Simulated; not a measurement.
TiFe (CsCl type, Pm-3m) under volume change, PBE in a plane-wave PAW code, scaled uniformly.

```json
[
 {"V (Å³/atom)": "11.733", "E − E(relaxed) (meV/atom)": "73.5", "P (GPa)": "21.95"},
 {"V (Å³/atom)": "12.119", "E − E(relaxed) (meV/atom)": "30.9", "P (GPa)": "13.50"},
 {"V (Å³/atom)": "12.506", "E − E(relaxed) (meV/atom)": "[?]", "P (GPa)": "[?]"},
 {"V (Å³/atom)": "12.893", "E − E(relaxed) (meV/atom)": "0.0", "P (GPa)": "0.00"},
 {"V (Å³/atom)": "13.280", "E − E(relaxed) (meV/atom)": "6.6", "P (GPa)": "-5.36"},
 {"V (Å³/atom)": "13.667", "E − E(relaxed) (meV/atom)": "[?]", "P (GPa)": "[?]"},
 {"V (Å³/atom)": "14.053", "E − E(relaxed) (meV/atom)": "54.2", "P (GPa)": "-13.88"}
]
```

Question: Fill in the missing entries.

Answer: 
- 12.506, E − E(relaxed) (meV/atom): 7.3
- 12.506, P (GPa): 6.24
- 13.667, E − E(relaxed) (meV/atom): 25.3
- 13.667, P (GPa): -9.95

Question: What does a third-order Birch–Murnaghan fit give for V₀, B₀ and B′?

Answer: V₀ = 12.89 Å³/atom, B₀ = 192 GPa, B′ = 4.1.

The workflow started from an entry of the Crystallography Open Database (COD). Its standing as an ambient phase is unchecked. The PBE relaxation kept the symmetry of its start; its stability against distortions is not shown here. The workflow began spin-polarised and lost its moments.

Potentials: the later of the program's two PAW sets.
